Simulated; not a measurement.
Input:

Input:
```yaml
crystal:
  lattice:
    - [3.940618861, 0.0, 0.0]
    - [-1.9703094305, 3.4126760403, 0.0]
    - [0.0, 0.0, 6.4563268436]
  atoms:
    - { symbol: Ca, position: [0.6666666667, 0.3333333333, 0.25] }
    - { symbol: Ca, position: [0.3333333333, 0.6666666667, 0.75] }
kpoints:
  mp_grid: { grid: [12, 12, 7] }
  band_path:
    path:
      - [[0.0, 0.0, 0.0], [0.5, 0.0, 0.0], [0.3333333333, 0.3333333333, 0.0], [0.0, 0.0, 0.0], [0.0, 0.0, 0.5], [0.5, 0.0, 0.5], [0.3333333333, 0.3333333333, 0.5], [0.0, 0.0, 0.5]]  # Γ-M-K-Γ-A-L-H-A
      - [[0.5, 0.0, 0.5], [0.5, 0.0, 0.0]]  # L-M
      - [[0.3333333333, 0.3333333333, 0.5], [0.3333333333, 0.3333333333, 0.0]]  # H-K
    npoints: 12
hamiltonian:
  xc: r2scan
  pseudopotentials: { kind: paw }
scf:
  n_extra_bands: 8
  convergence: { dr2_threshold: 0.0000000001 }
  occupations: { method: gaussian, width: 0.1 }
checkpoint: { write: metal.run }
output:
  forces: true
  stress: true
  eigenvalues: true
  cutoff_correction: 700 eV
  dos:
    e_range: [-15.0, 12.0]
    de: 0.05
    nscf_kmesh: { grid: [18, 18, 10] }
    projected: { site_lists: { cell: [Ca] } }
```

Output (shortened):

```
Pseudopotential: Ca, paw, valence charge 10
Functional definition: r2SCAN
Crystal: 2 atoms, lattice volume = 86.825 Å³
Basis set: ecut = 500 eV, 2213 PW (Γ), exchange–correlation on 120×120×192 points (64 copies of the dense FFT grid, shifted against one another)
Bands: 18, of which v1, the nominal top of the filled ones, is band 10 counted from 1 (9 counted from 0)
Symmetry: 24 space group operations
Space group: P63/mmc (ITA 194), of the structure as read, at distance tolerance 4.4e-5 Å
k-points: 76 of 1008
SCF iter   1: F=—  HF=-3643.308986 eV  |F-HF|=—  |Δ(HF+E_count)|=         —  Δρ=4.62e-3  dr2=2.25e-2  dr2_τ=2.14e-3  ethr=1.77e-3  ⟨swp⟩=7.5  Hψ=8850  notcnv=0
preconditioner: auto → Kerker (q_TF=auto, 2.136 Å⁻¹)
SCF iter   2: F=—  HF=-3643.341613 eV  |F-HF|=—  |Δ(HF+E_count)|=   3.26e-2  Δρ=2.52e-3  dr2=8.58e-3  dr2_τ=1.25e-4  ethr=1.12e-4  ⟨swp⟩=2.7  Hψ=2912  notcnv=0  defer=201
SCF iter   3: F=—  HF=-3643.340339 eV  |F-HF|=—  |Δ(HF+E_count)|=   1.27e-3  Δρ=6.91e-4  dr2=9.21e-4  dr2_τ=3.14e-5  ethr=4.29e-5  ⟨swp⟩=3.0  Hψ=2199  notcnv=0  defer=201
SCF iter   4: F=—  HF=-3643.340227 eV  |F-HF|=—  |Δ(HF+E_count)|=   1.12e-4  Δρ=1.25e-4  dr2=7.79e-6  dr2_τ=1.83e-6  ethr=4.60e-6  ⟨swp⟩=3.0  Hψ=1957  notcnv=0  defer=201
SCF iter   5: F=—  HF=-3643.340237 eV  |F-HF|=—  |Δ(HF+E_count)|=   9.64e-6  Δρ=1.86e-5  dr2=2.71e-7  dr2_τ=5.30e-8  ethr=3.89e-8  ⟨swp⟩=2.0  Hψ=1945  notcnv=0  defer=201
SCF iter   6: F=—  HF=-3643.340237 eV  |F-HF|=—  |Δ(HF+E_count)|=   5.25e-7  Δρ=4.16e-6  dr2=1.45e-8  dr2_τ=1.21e-9  ethr=1.36e-9  ⟨swp⟩=2.0  Hψ=1939  notcnv=0  defer=201
SCF iter   7: F=—  HF=-3643.340237 eV  |F-HF|=—  |Δ(HF+E_count)|=   6.28e-9  Δρ=9.74e-7  dr2=1.05e-9  dr2_τ=6.19e-11  ethr=7.27e-11  ⟨swp⟩=2.0  Hψ=1332  notcnv=0  defer=201
SCF iter   8: F=—  HF=-3643.340237 eV  |F-HF|=—  |Δ(HF+E_count)|=  4.96e-10  Δρ=2.52e-7  dr2=1.16e-10  dr2_τ=9.68e-13  ethr=1.00e-12  ⟨swp⟩=9.0  Hψ=6514  notcnv=0
SCF iter   9: F=-3643.340237 eV  HF=-3643.340237 eV  |F-HF|=4.55e-13  |Δ(HF+E_count)|=  1.32e-11  Δρ=6.04e-8  dr2=5.87e-12  dr2_τ=9.18e-14  ethr=1.00e-12  ⟨swp⟩=3.5  Hψ=3260  notcnv=0
SCF 1 converged in 9 iterations: F = -3643.340237 eV  dr2 = 5.87e-12
NSCF: frozen V_eff on 111 k-points
NSCF: frozen V_eff on 222 k-points
SCF converged after 9 iterations
Free energy (F): -3643.340237 eV
Harris-Foulkes:  -3643.340237 eV  (|F-HF|=4.55e-13)
Internal energy: -3643.329133 eV  (E = F + TS)
E sigma→0 (E₀):  -3643.334685 eV
Entropy (-TS):   -0.011104 eV (-5.552 meV/atom)
Estimated correction to a cutoff of 700 eV: -0.002689 eV
Fermi energy:    4.847176 eV
--- Per-component energies (eV) ---
  E_band       = -372.603900
  E_kinetic    = 549.680236
  E_local      = -1710.057103  (includes V_loc(G=0)·N_el)
  E_nonlocal   = 126.263391
  E_hartree    = 571.413380
  E_xc         = -269.536712
  E_vxc        = -382.187282  (∫ρ·V_xc dr)
  E_paw        = -1727.330128  (= ΣΔE_a)
  E_vpaw       = -122.287969  (= ΣTr[D̂ρ^β])
  E_aug_tail   = -0.000008  (compensation charges beyond the density's cutoff)
  E_vtau       = 23.158084  (kinetic-family band-sum trace: ∫τ·v_τ [+ j·A + Jᵃ·Aᵃ] dr)
  E_ewald      = -1183.320860
  E_core_change = -0.441331  (= ΣΔE_core)
  E_smearing   = -0.011104  (= −TS)
  E_closure    = 0.000000  (closes the sum)
  Σ components = -3643.340237   (vs F -3643.340237, Δ=0.00e0)
  [band-id]    e_kinetic+e_local+e_nonlocal+2·e_hartree+e_vxc+e_vpaw+e_augmentation_tail+e_vtau = -372.603891   (vs E_band -372.603900, Δ=9.11e-6)
--- Forces (eV/Å), atoms counted from 1 ---
  atom   1  Ca     0.00000000     0.00000000     0.00000000
  atom   2  Ca     0.00000000     0.00000000     0.00000000
  max |Σ_I F_I| component: 9.25e-18 eV/Å
--- Stress (GPa, compression-positive) ---
       -0.000202       0.000000       0.000000
        0.000000      -0.000202       0.000000
        0.000000       0.000000      -0.000601
  P = ⅓ Tr σ = -0.0003 GPa (-0.003 kbar)
--- Band table (eV; the first three rows and the last of 76) ---
  k-point 0: bands = ["-39.0716", "-39.0592", "-19.2243", "-19.1190", "-19.1190", "-19.1013", "-19.1013", "-19.0937", "0.5340", "3.8239", "4.4503", "7.4060", "7.4154", "7.4154", "7.7425", "7.7425", "8.1506", "8.1506"]
  k-point 1: bands = ["-39.0710", "-39.0598", "-19.2179", "-19.1181", "-19.1181", "-19.1022", "-19.1022", "-19.1003", "0.6238", "3.2979", "4.9384", "7.3138", "7.3899", "7.3899", "7.6912", "7.6912", "8.2425", "8.2425"]
  k-point 2: bands = ["-39.0693", "-39.0615", "-19.2001", "-19.1187", "-19.1157", "-19.1157", "-19.1046", "-19.1046", "0.8893", "2.5674", "5.5747", "7.0501", "7.3594", "7.3594", "7.5735", "7.5735", "8.4588", "8.4588"]
  k-point 75: bands = ["-39.0558", "-39.0558", "-19.2028", "-19.2028", "-19.1844", "-19.1759", "-19.1214", "-19.1214", "4.8676", "5.0764", "5.0989", "5.0989", "5.5781", "5.5781", "7.7202", "8.0714", "9.0037", "9.0037"]
```

Cost: very roughly 30 core-seconds on shared cores.

Space group P6_3/mmc (hcp (Mg type)). The workflow started from a Materials Project entry (that database holds measured and hypothetical structures alike); the Crystallography Open Database files this formula in space group No. 194, but the cells were not matched. It is not the phase usual at ambient conditions (space group No. 225). The r²SCAN relaxation kept the symmetry of its start; whether a distortion lowers the energy is not shown.

Potentials: the later of the program's two PAW sets.

The program is a plane-wave DFT code.
